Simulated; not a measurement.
Tb$_{2}$CI:
```
Tb2CI
1.0
    3.78433     0.00000     0.00000
   -1.89216     3.27733     0.00000
    0.00000     0.00000    14.76878
Tb C I
4 2 2
Cartesian
  1.89216   1.09244   1.25058
  0.00000   2.18488  13.51820
  0.00000   2.18488   8.63497
  1.89216   1.09244   6.13381
  0.00000   0.00000   7.38439
  0.00000   0.00000   0.00000
  1.89216   1.09244  11.07658
  0.00000   2.18488   3.69219
```
The run started spin-polarised and ended ferromagnetic, with all Tb moments parallel.

Relaxed with r²SCAN.

Q: Which orbitals make up the states near the Fermi level in DFT-r²SCAN with PAW potentials?

A: Within 0.5 eV of the Fermi level: Tb 4f 80 %, Tb 5d 17 %. Projections are on Löwdin-orthogonalised atomic valence shells; empty p or d shells of many metals are not among them.

Q: Tabulate the density of states.

A: States/eV per cell of 8 atoms, in 0.25 eV bins, energy from the Fermi level.

| E (eV) | total | Tb 4f | Tb 5d | I 5p |
|---|---|---|---|---|
| -7.85 | 0.00 | 0.00 | 0.00 | 0.00 |
| -7.60 | 0.00 | 0.00 | 0.00 | 0.00 |
| -7.35 | 0.64 | 0.01 | 0.10 | 0.49 |
| -7.10 | 2.46 | 0.04 | 0.37 | 1.90 |
| -6.85 | 3.61 | 0.11 | 0.51 | 2.74 |
| -6.60 | 4.44 | 0.33 | 0.53 | 3.11 |
| -6.35 | 4.95 | 0.56 | 0.57 | 3.25 |
| -6.10 | 7.61 | 2.47 | 0.84 | 3.88 |
| -5.85 | 88.57 | 82.84 | 0.85 | 3.90 |
| -5.60 | 13.13 | 8.35 | 0.79 | 3.58 |
| -5.35 | 1.95 | 0.31 | 0.20 | 1.35 |
| -5.10 | 1.80 | 0.13 | 0.19 | 1.40 |
| -4.85 | 2.10 | 0.22 | 0.21 | 1.60 |
| -4.60 | 17.54 | 15.29 | 0.25 | 1.86 |
| -4.35 | 3.96 | 0.51 | 0.38 | 2.99 |
| -4.10 | 2.65 | 0.05 | 0.31 | 2.21 |
| -3.85 | 2.23 | 0.03 | 0.30 | 1.79 |
| -3.60 | 2.55 | 0.02 | 0.56 | 1.55 |
| -3.35 | 3.63 | 0.04 | 1.28 | 0.82 |
| -3.10 | 4.66 | 0.07 | 1.82 | 0.25 |
| -2.85 | 4.91 | 0.17 | 1.70 | 0.26 |
| -2.60 | 4.65 | 0.16 | 1.54 | 0.24 |
| -2.35 | 7.75 | 0.39 | 2.63 | 0.30 |
| -2.10 | 11.23 | 0.54 | 3.82 | 0.29 |
| -1.85 | 7.92 | 0.28 | 2.40 | 0.15 |
| -1.60 | 3.05 | 0.15 | 0.70 | 0.02 |
| -1.35 | 0.09 | 0.00 | 0.08 | 0.00 |
| -1.10 | 5.88 | 4.96 | 0.84 | 0.01 |
| -0.85 | 12.22 | 10.79 | 1.23 | 0.04 |
| -0.60 | 1.68 | 0.00 | 1.48 | 0.04 |
| -0.35 | 2.19 | 0.01 | 1.92 | 0.05 |
| -0.10 | 2.25 | 0.31 | 1.75 | 0.03 |
| 0.15 | 6.94 | 4.00 | 2.59 | 0.04 |
| 0.40 | 43.04 | 39.37 | 2.76 | 0.18 |
| 0.65 | 5.25 | 2.28 | 2.50 | 0.08 |
| 0.90 | 3.94 | 0.83 | 2.57 | 0.08 |
| 1.15 | 16.22 | 11.16 | 4.03 | 0.12 |
| 1.40 | 34.08 | 31.32 | 1.98 | 0.10 |
| 1.65 | 7.13 | 2.32 | 3.49 | 0.15 |
| 1.90 | 7.64 | 0.87 | 5.00 | 0.22 |
| 2.15 | 5.42 | 0.37 | 3.83 | 0.15 |
| 2.40 | 4.20 | 0.14 | 2.85 | 0.10 |
| 2.65 | 8.38 | 0.25 | 5.55 | 0.22 |
| 2.90 | 6.61 | 0.10 | 4.30 | 0.18 |
| 3.15 | 6.00 | 0.11 | 3.81 | 0.21 |
| 3.40 | 6.14 | 0.10 | 3.82 | 0.22 |
| 3.65 | 7.79 | 0.11 | 4.73 | 0.28 |

Space group P6_3/mmc. The workflow started from a Materials Project entry (that database holds measured and hypothetical structures alike); the Crystallography Open Database copy checked does not list it. Its standing as an ambient phase is unchecked. The cell was relaxed with r²SCAN under the symmetry of its start; whether a distortion lowers the energy is not shown. Magnetic state: ferromagnetic, chosen from 4 collinear starts compared on coarse meshes (ties went to the first, and starts can fall back to one state), not a proven ground state. The 4f shell is in the valence, and the state reached may lie above the lowest one. Other orbital occupations within this spin state were not tried. No Hubbard U is applied. The compound may be a true metal, but semilocal functionals without U, or a wrong spin order, can also close a gap. Spin–orbit coupling is left out wherever it is not named.

Potentials: the later of the program's two PAW sets.
